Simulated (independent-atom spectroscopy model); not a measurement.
Photoelectron survey of CdTe

Material: CdTe, density 5.85 g/cm³ (nominal value). Peak areas are calculated for a homogeneous solid (computed cross sections, dipole angular factors, TPP-2M paths, tabulated binding energies of the elements, no chemical shifts). The TPP-2M gap parameter is 1.5 eV. Listed are full shells bound by more than 14 eV, with kinetic energy above 150 eV and area above 1 % of the strongest (a doublet is listed only if both partners pass the cuts on binding and kinetic energy, and then whole if its stronger partner passes 1 %); Auger lines and the 2s levels of N, O and F are left out, and shallow levels are bands in real solids.

Conditions: photon energy 1253.6 eV, 60° between source and analyser.

Peaks as binding energy (eV) (assignment, relative intensity): 40.4 (Te 4d5/2, 18.0), 41.9 (Te 4d3/2, 12.5), 63.9 (Cd 4p, 17.1), 103.3 (Te 4p, 22.6), 109.8 (Cd 4s, 5.1), 169.4 (Te 4s, 6.3), 405.2 (Cd 3d5/2, 79.9), 411.9 (Cd 3d3/2, 54.7), 573.0 (Te 3d5/2, 100.0), 583.4 (Te 3d3/2, 68.0), 618.4 (Cd 3p3/2, 39.8), 652.6 (Cd 3p1/2, 18.5), 772.0 (Cd 3s, 11.8), 820.8 (Te 3p3/2, 35.3), 870.8 (Te 3p1/2, 15.1), 1006.0 (Te 3s, 8.6).

Question: How do the shares of the listed intensity compare with the atomic fractions?

Answer: Te: 55.8 % of the intensity, 50.0 % of the atoms; Cd: 44.2 % of the intensity, 50.0 % of the atoms. Subshell cross sections and mean free paths differ from peak to peak.
